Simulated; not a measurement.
SnS2:
```xyz
6
Lattice="-2.8918 2.8918 4.9764 2.8918 -2.8918 4.9764 2.8918 2.8918 -4.9764" Properties=species:S:1:pos:R:3 pbc="T T T"
Sn     0.0000     2.8918     2.4882
Sn     0.0000     0.0000     0.0000
S      1.4154     1.4459     6.2205
S      1.4459    -1.4154     3.7323
S      1.4764     1.4459     1.2441
S      1.4459     4.3071    -1.2441
```

x, y and z are the axes in which the lattice vectors are written.

Give the high-frequency dielectric tensor and the Born effective charge tensors of the independent atoms from DFPT, the unnamed program at the PBEsol level (PAW).


ε∞:
```
5.74  0.00  0.00
0.00  5.74  0.00
0.00  0.00  6.23
```
Z* of atom 1 (Sn), rows: field, columns: displacement, in e:
```
 2.99   1.12   0.00
-1.12   2.99   0.00
 0.00   0.00   3.46
```
Z* of atom 3 (S), rows: field, columns: displacement, in e:
```
-0.99   0.00   0.00
 0.00  -1.99   0.77
 0.00   0.82  -1.73
```


Space group I-42d. The first step of the workflow began from a Materials Project structure, measured or hypothetical; the Crystallography Open Database copy checked does not list it. It is not the phase usual at ambient conditions (space group No. 164). The cell was relaxed with PBEsol under the symmetry of its start; its stability against distortions is not shown here. Scalar-relativistic: spin–orbit coupling is off unless named, which matters more the heavier the elements.

Potentials: the later of the program's two PAW sets.
